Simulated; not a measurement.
**Lu$_{3}$AgB, settings compared**

input.yaml:

```yaml
crystal:
  lattice:
    - [4.533849, 0.0, 0.0]
    - [0.0, 4.533849, 0.0]
    - [0.0, 0.0, 4.533849]
  atoms:
    - { symbol: Ag, position: [0.0, 0.0, 0.0] }
    - { symbol: Lu, position: [0.0, 0.5, 0.5] }
    - { symbol: Lu, position: [0.5, 0.0, 0.5] }
    - { symbol: Lu, position: [0.5, 0.5, 0.0] }
    - { symbol: B, position: [0.5, 0.5, 0.5] }
  symmetry: { tolerance: 0.0003 }
kpoints:
  mp_grid: { grid: [4, 4, 4], shift: [0, 0, 0] }
magnetization:
  spin_polarized: false
scf:
  occupations: { method: fermi_dirac }
hamiltonian:
  pseudopotentials: { kind: paw }
  xc: r2scan
basis:
  ecutwfc: 500
output:
  forces: true
  stress: true
  eigenvalues: true
  write_density: true
  write_potential: true
  elf: true
  volumetric_format: npy
relax:
  max_steps: 40
  cell: {}
```

Run with:

```bash
dft run input.yaml --threads 1 --pin off --max-ram 2560MiB --backend cpu --events-out ev --progress --plain --runs-dir out
```

Origin of the cell: a known structure type with other elements, at an estimated volume, so it need not be a known compound.

The smearing width isn't typed, so it takes its default of 0.1 eV.

Output of this run (shortened):

```
Pseudopotentials: kind: paw
Pseudopotential: Ag, paw, valence charge 19, recommended cutoff 500 eV (meta_gga), Ag.paw
Pseudopotential: Lu, paw, valence charge 25, recommended cutoff 500 eV (meta_gga), Lu.paw
Pseudopotential: B, paw, valence charge 3, recommended cutoff 500 eV (meta_gga), B.paw
Functional definition: r2SCAN
  exchange = r2scan_x(k0 = k0, k1 = k1, a1 = a1)
  correlation = r2scan_c
Crystal: 5 atoms, lattice volume = 93.197 Å³
Basis set: ecut = 500 eV, 2373 PW (Γ), exchange–correlation on 144×144×144 points (64 copies of the dense FFT grid, shifted against one another)
Bands: 59, of which v1, the nominal top of the filled ones, is band 49 counted from 1 (48 counted from 0)
Symmetry: 48 space group operations
[… 11 lines left out …]
Initial density: superposition of atomic densities (neutral atoms: chi_scale 0, normalization atom), corrected by the library's trained network
Functional: x = r2scan, c = r2scan; τ floored in thin density (d = 2e-4 eV/Å³)
SCF iter   1: F=—  HF=-51990.762962 eV  Δρ=1.20e-2  dr2=1.13e-1  dr2_τ=2.47e-1
SCF iter   2: F=—  HF=-51990.878769 eV  Δρ=8.66e-3  dr2=3.29e-2  dr2_τ=1.12e-2  defer=15
SCF iter   3: F=—  HF=-51990.819067 eV  Δρ=4.06e-3  dr2=9.82e-3  dr2_τ=4.64e-4  defer=15
SCF iter   4: F=—  HF=-51990.819725 eV  Δρ=1.23e-3  dr2=1.09e-3  dr2_τ=1.80e-4  defer=15
SCF iter   5: F=—  HF=-51990.820544 eV  Δρ=5.98e-4  dr2=3.00e-4  dr2_τ=2.12e-5  defer=15
SCF iter   6: F=—  HF=-51990.820528 eV  Δρ=1.38e-4  dr2=1.79e-5  dr2_τ=8.15e-6  defer=15
SCF iter   7: F=—  HF=-51990.820525 eV  Δρ=9.71e-5  dr2=7.77e-6  dr2_τ=8.27e-7  defer=15
SCF iter   8: F=—  HF=-51990.820527 eV  Δρ=3.45e-5  dr2=1.31e-6  dr2_τ=8.41e-8  defer=15
SCF iter   9: F=—  HF=-51990.820527 eV  Δρ=1.64e-5  dr2=2.63e-7  dr2_τ=8.61e-9  defer=15
SCF iter  10: F=-51990.820527 eV  HF=-51990.820527 eV  Δρ=4.47e-6  dr2=1.23e-8  dr2_τ=1.88e-9
relax step   1: F+E_penalty+E_count = -51990.820527 eV  Δ(F+E_penalty+E_count) = +0.000e0 eV  max|allowed force component| = 0.0 eV/Å  Δτ_max = 0.0000 Å  P = +20.042 GPa  Ω = 93.197 Å³  (10 S […]
relax step   2: F+E_penalty+E_count = -51991.883964 eV  Δ(F+E_penalty+E_count) = -1.063e0 eV  max|allowed force component| = 0.0 eV/Å  Δτ_max = 0.0000 Å  P = +5.371 GPa  Ω = 107.502 Å³  energ […]
relax step   3: F+E_penalty+E_count = -51992.007924 eV  Δ(F+E_penalty+E_count) = -1.240e-1 eV  max|allowed force component| = 0.0 eV/Å  Δτ_max = 0.0000 Å  P = +1.102 GPa  Ω = 113.891 Å³  ener […]
relax step   4: F+E_penalty+E_count = -51992.013947 eV  Δ(F+E_penalty+E_count) = -6.023e-3 eV  max|allowed force component| = 0.0 eV/Å  Δτ_max = 0.0000 Å  P = +0.083 GPa  Ω = 115.664 Å³  ener […]
relax step   5: F+E_penalty+E_count = -51992.013947 eV  Δ(F+E_penalty+E_count) = +2.059e-7 eV  max|allowed force component| = 0.0 eV/Å  Δτ_max = 0.0000 Å  P = +0.001 GPa  Ω = 115.812 Å³  ener […]
relax step   6: F+E_penalty+E_count = -51992.024944 eV  Δ(F+E_penalty+E_count) = -1.100e-2 eV  max|allowed force component| = 0.0 eV/Å  Δτ_max = 0.0000 Å  P = +0.068 GPa  Ω = 115.812 Å³  stress off target by 6.77e-2 GPa […]
relax step   7: F+E_penalty+E_count = -51992.024936 eV  Δ(F+E_penalty+E_count) = +7.766e-6 eV  max|allowed force component| = 0.0 eV/Å  Δτ_max = 0.0000 Å  P = +0.001 GPa  Ω = 115.933 Å³  ener […]
relax step   8: F+E_penalty+E_count = -51992.024936 eV  Δ(F+E_penalty+E_count) = -2.270e-9 eV  max|allowed force component| = 0.0 eV/Å  Δτ_max = 0.0000 Å  P = +0.001 GPa  Ω = 115.933 Å³  stress off target by 9.61e-4 GPa […]
SCF 8 converged in 7 iterations: F = -51992.024936 eV  dr2 = 1.12e-11
basis re-selected at this cell: Δ(F+E_penalty+E_count) = -2.270e-9 eV, ΔP = -0.000 GPa vs the last step (what re-selecting the basis moved, of the pressure what is left beyond the Pulay corre […]
SCF converged after 7 iterations
Free energy (F): -51992.024936 eV
Harris-Foulkes:  -51992.024936 eV  (|F-HF|=1.46e-11)
Internal energy: -51991.800943 eV  (E = F + TS)
E sigma→0 (E₀):  -51991.912939 eV
Entropy (-TS):   -0.223994 eV (-44.799 meV/atom)
Fermi energy:    13.131879 eV
--- Per-component energies (eV) ---
  E_band       = -388.708477
  E_kinetic    = 1830.781241
  E_local      = -23111.188153  (includes V_loc(G=0)·N_el)
  E_nonlocal   = 1800.911503
  E_hartree    = 9770.580603
  E_xc         = -851.786914
  E_vxc        = -1179.233776  (∫ρ·V_xc dr)
  E_paw        = -26151.679485  (= ΣΔE_a)
  E_vpaw       = 659.574781  (= ΣTr[D̂ρ^β])
  E_aug_tail   = 0.000090  (compensation charges beyond the density's cutoff)
  E_vtau       = 69.284762  (kinetic-family band-sum trace: ∫τ·v_τ [+ j·A + Jᵃ·Aᵃ] dr)
  E_ewald      = -15280.924644
  E_core_change = 1.504816  (= ΣΔE_core)
  E_smearing   = -0.223994  (= −TS)
  Σ components = -51992.024936   (vs F -51992.024936, Δ=0.00e0)
--- Forces (eV/Å), atoms counted from 1 ---
  atom   1  Ag     0.000000     0.000000     0.000000
  atom   2  Lu    -0.000000     0.000000     0.000000
  atom   3  Lu    -0.000000     0.000000     0.000000
  atom   4  Lu    -0.000000     0.000000     0.000000
  atom   5  B      0.000000     0.000000    -0.000000
  max |Σ_I F_I| component: 0.0 eV/Å
--- Stress (GPa, compression-positive) ---
        0.000961      -0.000000      -0.000000
       -0.000000       0.000961      -0.000000
       -0.000000      -0.000000       0.000961
  P = ⅓ Tr σ = 0.0010 GPa (0.010 kbar)
--- Relaxed structure (6 steps of the walk, 6 accepted, 2 SCFs on fresh bases) ---
  F+E_penalty+E_count = -51992.024936 eV   max|allowed force component| = 0.0 eV/Å   (the final SCF, on the basis selected at the relaxed cell)
  cell:  # Å, volume = 115.9331 Å³
    - [4.876061, 0.0, 0.0]
    - [0.0, 4.876061, 0.0]
    - [0.0, 0.0, 4.876061]
  atoms:
    - { symbol: Ag, position: [0.0, 0.0, 0.0] }
    - { symbol: Lu, position: [0.0, 0.500000, 0.500000] }
    - { symbol: Lu, position: [0.5, 0.0, 0.500000] }
    - { symbol: Lu, position: [0.5, 0.500000, 0.0] }
    - { symbol: B, position: [0.5, 0.500000, 0.500000] }
```

The same input was run again with these changes:

1. `scf.occupations.method` fermi_dirac → tetrahedron_uncorrected
2. `scf.initial_density.chi_scale` default → 0.1; `scf.eigensolver.kind` default → davidson
3. `basis.ecutwfc` 500 → 30; `scf.max_iter` default → 50

```
 run            end  SCF iterations  volume (Å³/atom)  max force component (eV/Å)  moment (μB)  ΔE(σ→0) (meV/atom)
base      converged              69             23.19                       0.000            –                   0
   1      converged              67             23.33                       0.000            –               15.35
   2      converged              70             23.19                       0.000            –                0.00
   3  input refused               0                 –                           –            –                   –
```

Energies are compared only where functional, datasets, charge and starting cell are the same.

Caveats of the base run: no moments, though an odd count or open d shells may carry them; no spin-orbit coupling, though heavy elements are present; the k mesh is coarse if the cell is a metal; the relaxation held the start's symmetry, so the end may be a saddle point.

Run 1: forces and stress under tetrahedra may miss the slope of the energy.

The base run took 54 s of wall time on 1 CPU thread(s) of a shared host, from the program's own first density.
